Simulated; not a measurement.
The relaxed structure here is a generated cell of TiC: the first start was made by placing the elements on the sites of a structure type, and the end was not matched to a known phase here, so it may be hypothetical. Known forms of TiC include space group No. 225.

The end point of a relaxation of TiC. The numbers are results of PBE (plane waves to 420 eV, PAW, scalar-relativistic), not measurements.

```cif
data_C2Ti2
_chemical_formula_sum 'C2 Ti2'
_space_group_name_H-M_alt 'P 1'
_space_group_IT_number 1
_cell_length_a 3.15605
_cell_length_b 3.15605
_cell_length_c 4.71007
_cell_angle_alpha 90.000
_cell_angle_beta 90.000
_cell_angle_gamma 120.000
loop_
_space_group_symop_operation_xyz
  'x, y, z'
loop_
_atom_site_label
_atom_site_type_symbol
_atom_site_fract_x
_atom_site_fract_y
_atom_site_fract_z
_atom_site_occupancy
C1 C 0.00000 0.00000 0.50000 1
C2 C 0.00000 0.00000 0.00000 1
Ti1 Ti 0.33333 0.66667 0.75000 1
Ti2 Ti 0.66667 0.33333 0.25000 1
```

Question: Find the space group and the Wyckoff positions (tolerance 0.01 Å).

Answer: Space group P6₃/mmc (No. 194); a = 3.1560 Å, b = 3.1560 Å, c = 4.7101 Å, α = 90.00°, β = 90.00°, γ = 120.00°

| atom | site | symmetry | x | y | z |
|---|---|---|---|---|---|
| C | 2a | -3m. | 0.0000 | 0.0000 | 0.0000 |
| Ti | 2d | -6m2 | 0.6667 | 0.3333 | 0.2500 |

This is the NiAs type.

Question: Give the shortest distances between elements (the closest pairs, up to four, under 3.6 Å).

Answer: C–Ti 2.17 Å; C–C 2.36 Å; Ti–Ti 2.98 Å.

```json
{
  "volume_per_atom": "10.16 Å³",
  "density": "4.89 g/cm³",
  "band_gap": "no gap (metallic)",
  "Density of states at the Fermi level": "about 0.12 states/eV/atom (0.05 eV Fermi–Dirac broadening, 17×17×10 k-mesh)"
}
```

No spin polarisation in the result.

It was reached from a disturbed copy of a P4/mmm (No. 123) cell, against which it lies -1.01 eV/atom.
